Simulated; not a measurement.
Ga2S3:
```yaml
crystal:
  lattice:
    - [5.71889, 3.27496, 0.00000]
    - [-5.71889, 3.27496, 0.00000]
    - [-3.68041, 0.00000, 6.10202]
  atoms:
    - { symbol: Ga, position: [0.86174, 0.26782, 0.38029] }
    - { symbol: Ga, position: [0.73218, 0.13826, 0.88029] }
    - { symbol: Ga, position: [0.55417, 0.64132, 0.37002] }
    - { symbol: Ga, position: [0.35868, 0.44583, 0.87002] }
    - { symbol: S, position: [0.57387, 0.25423, 0.49684] }
    - { symbol: S, position: [0.74577, 0.42613, 0.99684] }
    - { symbol: S, position: [0.23931, 0.58288, 0.48649] }
    - { symbol: S, position: [0.41712, 0.76069, 0.98649] }
    - { symbol: S, position: [0.08935, 0.09420, 0.01735] }
    - { symbol: S, position: [0.90580, 0.91065, 0.51735] }
```

Relaxed with PBE.

### Question
Which orbitals make up the states near the band edges in plane-wave PAW PBE?

### Answer
Top 1 eV of the valence band: S 3p 94 %. Bottom 1 eV of the conduction band: Ga 4s 35 %, S 3p 31 %, Ga 4p 17 %, S 3s 11 %, outside the projected shells 6 %. Projections are on Löwdin-orthogonalised atomic valence shells; empty p or d shells of many metals are not among them.

### Question
Tabulate the density of states.

### Answer
States/eV per cell of 10 atoms, in 0.25 eV bins, energy from the valence-band maximum.

```tsv
E (eV)	total	S 3p	Ga 4p	Ga 4s
-7.85	0.00	0.00	0.00	0.00
-7.60	0.00	0.00	0.00	0.00
-7.35	0.00	0.00	0.00	0.00
-7.10	0.00	0.00	0.00	0.00
-6.85	3.48	1.64	0.13	1.60
-6.60	6.50	3.08	0.31	2.75
-6.35	4.56	2.19	0.29	1.72
-6.10	3.79	1.84	0.23	1.35
-5.85	2.68	1.31	0.16	0.89
-5.60	2.16	1.06	0.13	0.68
-5.35	0.99	0.50	0.06	0.29
-5.10	2.57	1.31	0.17	0.70
-4.85	2.60	1.37	0.23	0.62
-4.60	1.98	1.11	0.25	0.37
-4.35	3.32	2.11	0.97	0.10
-4.10	5.74	3.70	1.63	0.17
-3.85	5.07	3.38	1.41	0.10
-3.60	4.31	2.95	1.13	0.09
-3.35	5.41	3.84	1.33	0.10
-3.10	8.06	5.90	1.80	0.12
-2.85	8.63	6.48	1.70	0.13
-2.60	7.72	6.03	1.33	0.09
-2.35	9.55	7.96	1.13	0.10
-2.10	6.93	5.84	0.73	0.07
-1.85	9.24	7.94	0.76	0.10
-1.60	8.16	7.07	0.61	0.08
-1.35	8.75	7.75	0.54	0.07
-1.10	6.30	5.72	0.31	0.03
-0.85	5.78	5.33	0.23	0.02
-0.60	2.80	2.64	0.08	0.01
-0.35	3.70	3.48	0.11	0.01
-0.10	3.24	3.07	0.09	0.01
0.15	0.00	0.00	0.00	0.00
0.40	0.00	0.00	0.00	0.00
0.65	0.00	0.00	0.00	0.00
0.90	0.00	0.00	0.00	0.00
1.15	0.00	0.00	0.00	0.00
1.40	0.00	0.00	0.00	0.00
1.65	0.00	0.00	0.00	0.00
1.90	0.12	0.04	0.01	0.05
2.15	0.38	0.12	0.03	0.15
2.40	3.62	1.08	0.64	1.24
2.65	6.64	2.16	1.12	2.29
2.90	9.15	3.27	1.40	3.13
3.15	7.08	2.67	0.99	2.42
3.40	3.48	1.29	0.57	1.10
3.65	1.25	0.45	0.26	0.35
3.90	0.99	0.28	0.37	0.15
4.15	5.58	1.04	3.06	0.24
4.40	6.39	1.21	3.44	0.27
4.65	6.79	1.31	3.64	0.27
4.90	6.70	1.25	3.61	0.27
5.15	7.19	1.39	3.77	0.31
5.40	5.64	1.08	2.99	0.18
5.65	7.30	1.37	3.77	0.20
5.90	6.30	1.17	3.24	0.18
6.15	5.07	0.91	2.53	0.14
6.40	6.62	1.16	3.09	0.15
```

Space group Cc. The first step of the workflow began from a Materials Project structure, measured or hypothetical; the Crystallography Open Database files this formula in space group No. 9, but the cells were not matched. Whether it is the stable phase at ambient conditions was not checked. The cell was relaxed with PBE under the symmetry of its start; whether a distortion lowers the energy is not shown. Spin–orbit coupling is left out wherever it is not named.

Potentials: the later of the program's two PAW sets.
